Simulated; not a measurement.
Method: DFT PBEsol, scalar-relativistic, plane waves, PAW.

Settings: cutoff 420 eV, Γ-centred mesh 15×15×4 on the computed 4-atom cell, Gaussian smearing of 0.10 eV; no spin polarisation.

```xyz
4
Lattice="3.7721 0.0000 0.0000 -1.8861 3.2668 0.0000 0.0000 0.0000 11.9278" Properties=species:S:1:pos:R:3 pbc="T T T"
Ca    1.8861    1.0889    7.4885
Ca    0.0000    2.1778    4.4392
Mg    0.0000    2.1778   10.2605
Mg    1.8861    1.0889    1.6672
```

Q: Is this geometry at equilibrium? Which atom feels the largest force?

A: It isn't. Atom 1 (Ca) feels (0.00, 0.00, 0.29) eV/Å, 0.291 eV/Å in size, and symmetry-related atoms feel the same size.

Q: Give all forces and the stress.

A:
```json
{"atom": "Ca1", "Fx": "0.000", "Fy": "0.000", "Fz": "0.291"}
{"atom": "Ca2", "Fx": "0.000", "Fy": "0.000", "Fz": "-0.291"}
{"atom": "Mg3", "Fx": "0.000", "Fy": "0.000", "Fz": "0.288"}
{"atom": "Mg4", "Fx": "0.000", "Fy": "0.000", "Fz": "-0.288"}
```
Stress (GPa, compression positive):
```
-1.92  0.00  0.00
 0.00 -1.92  0.00
 0.00  0.00 -1.93
```

The PBEsol single point behind this (4 atoms in its input) took 14 s (wall time) on one thread (processor not recorded). The program was a development build.
